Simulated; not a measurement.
In started on a Zn site next to a Zn vacancy in chalcopyrite ZnSiP2, 31 atoms, charge −1

A calculation with the program (PAW, plane waves); the settings stand in the input.

Input file:

```yaml
crystal:
  lattice:
    - [10.704629, -0.000052, -0.000014]
    - [-0.000026, 5.352314, -0.000007]
    - [-0.000013, -0.000013, 10.445182]
  atoms:
    - { symbol: Zn, position: [0.995095, 0.035848, 0.996916] }
    - { symbol: Zn, position: [0.002671, 0.496242, 0.244337] }
    - { symbol: Zn, position: [0.247047, 0.000637, 0.753431] }
    - { symbol: Zn, position: [0.750526, 0.979949, 0.741625] }
    - { symbol: Zn, position: [0.251072, 0.500589, 0.492143] }
    - { symbol: Zn, position: [0.756880, 0.498860, 0.501558] }
    - { symbol: In, position: [0.499638, 0.510957, 0.241723], spin: 0.286 }
    - { symbol: Si, position: [0.998113, 0.012913, 0.498478] }
    - { symbol: Si, position: [0.492159, 0.005172, 0.496687] }
    - { symbol: Si, position: [0.247585, 0.979774, 0.251026] }
    - { symbol: Si, position: [0.741687, 0.001912, 0.246629] }
    - { symbol: Si, position: [0.255090, 0.495569, 0.008424] }
    - { symbol: Si, position: [0.741988, 0.508277, 0.005900] }
    - { symbol: Si, position: [0.001675, 0.488879, 0.747911] }
    - { symbol: Si, position: [0.501238, 0.489148, 0.756117] }
    - { symbol: P, position: [0.123542, 0.259032, 0.113500] }
    - { symbol: P, position: [0.634878, 0.254327, 0.116159], spin: 0.286 }
    - { symbol: P, position: [0.117220, 0.258207, 0.631942] }
    - { symbol: P, position: [0.608605, 0.240468, 0.622349] }
    - { symbol: P, position: [0.355744, 0.752659, 0.111352], spin: 0.286 }
    - { symbol: P, position: [0.868120, 0.752206, 0.127503] }
    - { symbol: P, position: [0.371078, 0.210681, 0.373773], spin: 0.286 }
    - { symbol: P, position: [0.877589, 0.213827, 0.370857] }
    - { symbol: P, position: [0.133801, 0.735840, 0.363843] }
    - { symbol: P, position: [0.620556, 0.767804, 0.378617], spin: 0.286 }
    - { symbol: P, position: [0.116863, 0.751705, 0.872186] }
    - { symbol: P, position: [0.619176, 0.750518, 0.883380], spin: 0.286 }
    - { symbol: P, position: [0.384895, 0.758489, 0.627334] }
    - { symbol: P, position: [0.892824, 0.747778, 0.625519] }
    - { symbol: P, position: [0.375021, 0.276223, 0.879815], spin: 0.286 }
    - { symbol: P, position: [0.879754, 0.302700, 0.882648] }
  symmetry: { detect: false }
kpoints:
  mp_grid: { grid: [1, 1, 1], shift: [0.25, 0.25, 0.25] }
basis: { xc_grid: 1 }
hamiltonian:
  xc: pbesol
total_charge: -1
magnetization:
  spin_polarized: true
scf:
  occupations: { method: fermi_dirac, width: 0.01 }
  max_iter: 6
  mixing: { beta: 0.4 }
output:
  forces: true
  eigenvalues: true
  stress: true
```

Launch command:

```sh
dft run in.yaml --threads 2 --pin off --max-ram 30400MiB --runs-dir r --events-out ev --progress --plain
```

The end of the output:

```
preconditioner: auto → Resta (q_TF=auto, 2.269 Å⁻¹)  ε∞=6.7  [insulator: Δε(μ)=1.885 eV  Ē_g=8.934 eV  σ=0.010 eV  W_gap=1.00  n_scr=118 (ndim 8)  ℏωp=21.4 eV  f_vac=0.000  D(μ)=0.00/eV (n_scr^D=0)  ε∞_Penn≈6.7]
spin=Collinear: Resta preconditioning applied to the charge; magnetization (m = ρ↑ − ρ↓) channel mixes plain (no charge-response kernel on spin).
SCF iter   2: F=—  HF=-42023.558525 eV  |F-HF|=—  |Δ(HF+E_count)|=    6.21e0  Δρ=1.60e-2 (↑1.53e-2 ↓1.60e-2)  dr2=5.86e0  dr2_m=4.12e-2  M=0.000 μB ∫|m|=0.236 μB  β_m=0.40  ethr=3.10e-3  ⟨swp⟩=3.0  Hψ=482  notcnv=0  defer=54
SCF iter   3: F=—  HF=-42021.873837 eV  |F-HF|=—  |Δ(HF+E_count)|=    1.68e0  Δρ=9.52e-3 (↑9.07e-3 ↓9.52e-3)  dr2=2.08e0  dr2_m=1.62e-2  M=0.000 μB ∫|m|=0.163 μB  β_m=0.40  ethr=2.96e-3  ⟨swp⟩=2.0  Hψ=462  notcnv=0  defer=54
SCF iter   4: F=—  HF=-42021.356828 eV  |F-HF|=—  |Δ(HF+E_count)|=   5.17e-1  Δρ=2.80e-3 (↑2.77e-3 ↓2.80e-3)  dr2=1.49e-1  dr2_m=6.45e-3  M=0.000 μB ∫|m|=0.114 μB  β_m=0.40  ethr=1.05e-3  ⟨swp⟩=13.0  Hψ=2585  notcnv=0
SCF iter   5: F=—  HF=-42021.370251 eV  |F-HF|=—  |Δ(HF+E_count)|=   1.34e-2  Δρ=1.60e-3 (↑1.60e-3 ↓1.53e-3)  dr2=4.21e-2  dr2_m=2.62e-3  M=0.000 μB ∫|m|=0.079 μB  β_m=0.40  ethr=7.55e-5  ⟨swp⟩=8.0  Hψ=1850  notcnv=0
SCF iter   6: F=—  HF=-42021.367890 eV  |F-HF|=—  |Δ(HF+E_count)|=   2.36e-3  Δρ=7.98e-4 (↑7.98e-4 ↓7.49e-4)  dr2=1.03e-2  dr2_m=1.08e-3  M=0.000 μB ∫|m|=0.056 μB  β_m=0.40  ethr=2.13e-5  ⟨swp⟩=6.0  Hψ=1576  notcnv=0
Mixer restart at iter 6: flushing history
spin-set hold released at iteration 6 (site moments contracting): the magnetisation degrees of freedom join the quasi-Newton model from the next iteration; the mixer history was flushed
Error: did not converge after 6 iterations: dr2 = 1.03e-2 (threshold 1.00e-7), under the density mixer `msr1`, which `scf.mixing.algorithm: auto` chose by the deck's other keys (type `scf.mixing.algorithm: msr1` to keep it); raise `scf.max_iter`, which need not help a stalled SCF, or adjust the mixing (`scf.mixing`) or, under a smearing, its width (`scf.occupations.width`, in either direction: ano
```

No converged result was reached.

Timing: the PBEsol single point behind this (31 atoms in its input) lasted 18 s of wall time on 2 threads of AMD EPYC 7R13. The host was shared, so the time is rough. The program was a development build.
